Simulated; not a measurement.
# Is this MgCd₂Se₃ stable against decomposition?

These are results of DFT PBE, scalar-relativistic, plane waves, PAW, not measurements. All cells share a 420 eV cutoff and Γ-centred k meshes spaced at most about 0.3 Å⁻¹ (about 0.25 or finer for metals, 2π included). No spin polarisation.

The zero of energy is the elements' standard structures at the same level; no fitted shifts are applied.

These are static total energies at zero pressure. The reference form of Se is held partly by dispersion forces, which this level lacks.

The competitors are the elements and 15 reference phases of this chemical system (from databases or known types, among them CdSe, CdSe2, Mg15Cd, Mg2Cd, Mg3Cd, Mg5Cd, Mg5Se, Mg7Cd), relaxed at the same level; other known phases may be missing.

The candidate was reached from: CsAu3S2 type (P-3m1), changed on relaxing.

Space group P6/mmm (No. 191). a = 7.987 Å, b = 7.987 Å, c = 3.231 Å, α = 90.00°, β = 90.00°, γ = 120.00°
```json
{"atom": "Mg", "site": "1b", "symmetry": "6/mmm", "x": "0.0000", "y": "0.0000", "z": "0.5000"}
{"atom": "Cd", "site": "2d", "symmetry": "-6m2", "x": "0.6667", "y": "0.3333", "z": "0.5000"}
{"atom": "Se", "site": "3f", "symmetry": "mmm", "x": "0.5000", "y": "0.0000", "z": "0.0000"}
```

**Question.** Is it stable, and against what?

**Answer.** Not stable. Its formation energy is 0.028 eV/atom. The lowest competing mixture at this composition is this:

```tsv
phase	space group	source	share of atoms	ΔE_f (eV/atom)
CdSe	F-43m (No. 216)	Materials Project	0.6667	-0.633
MgSe	P6_3mc (No. 186)	Materials Project	0.3333	-1.261
```

The mixture lies at -0.842 eV/atom, and the candidate lies 0.87 eV/atom above it. The candidate matches no cell in the subsets of the Crystallography Open Database and the Materials Project at hand. The margin is far too high for a likely synthesis.
